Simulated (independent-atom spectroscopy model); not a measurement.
## TiN: calculated X-ray and electron spectroscopy data

Density 5.22 g/cm³ (nominal value); formula mass 61.9 g/mol; mass fractions Ti 77.4 %, N 22.6 %.

**Electron backscattering and penetration.** Monte Carlo simulation with 6000 electron tracks, free-atom Dirac elastic cross sections and the Joy-Luo stopping power; no straggling, secondaries or channelling.

Beam tilt 45° from the normal.

| beam (keV) | backscatter coefficient | mean exit energy / beam energy | depth holding 99 % of tracks (nm) | median deposition depth (nm) | radius holding 90 % of exits (nm) |
| --- | --- | --- | --- | --- | --- |
| 2 | 0.31 | 0.68 | 37 | 10 | 23 |
| 3 | 0.33 | 0.68 | 68 | 20 | 45 |
| 7 | 0.33 | 0.68 | 270 | 80 | 180 |

**Microprobe k-ratios.** k-ratios are calculated against notional pure-element standards by Monte Carlo with 8000 tracks; absorption is included, secondary fluorescence is not, and H to Be give no line. Absorption of lines under 1 keV comes from tables that are poor there, so their k-ratios are uncertain by tens of per cent; lines near an edge of the matrix are ill-defined too.

Beam 25 keV at normal incidence, take-off angle 52.5°.

```
 line  mass share (%)  k-ratio  k / mass fraction  escaping fraction  mean depth (nm)
Ti Kα            77.4    0.739               0.96               0.95              780
 N Kα            22.6    0.161               0.71               0.22              930
```

**Microprobe k-ratios.** k-ratios are calculated against notional pure-element standards by Monte Carlo with 8000 tracks; absorption is included, secondary fluorescence is not, and H to Be give no line. Absorption of lines under 1 keV comes from tables that are poor there, so their k-ratios are uncertain by tens of per cent; lines near an edge of the matrix are ill-defined too.

Beam 10 keV at normal incidence, take-off angle 40°.

```
 line  mass share (%)  k-ratio  k / mass fraction  escaping fraction  mean depth (nm)
Ti Kα            77.4    0.721               0.93               0.99              120
 N Kα            22.6    0.220               0.97               0.62              190
```

**Electron backscattering and penetration.** Simulated by single-scattering Monte Carlo in a thick homogeneous target (6000 tracks per energy, so values carry statistical noise): Dirac partial-wave elastic cross sections of free atoms and continuous slowing down by the Joy-Luo formula, without straggling or secondary electrons. Tracks are followed down to 3 % of the beam energy or 100 eV, whichever is larger.

Beam tilt 60° from the normal.

| beam (keV) | backscatter coefficient | mean exit energy / beam energy | depth holding 99 % of tracks (nm) | median deposition depth (nm) | radius holding 90 % of exits (nm) |
| --- | --- | --- | --- | --- | --- |
| 10 | 0.43 | 0.73 | 470 | 120 | 340 |
| 25 | 0.43 | 0.74 | 2200 | 610 | 1600 |
| 30 | 0.42 | 0.75 | 3100 | 850 | 2100 |

Timing: 4 timed runs behind this took 0.38 to 1.9 s of wall time each, on one thread of Intel Xeon at 2.6 GHz (Ice Lake). The hosts were shared with other jobs, which can slow a run.
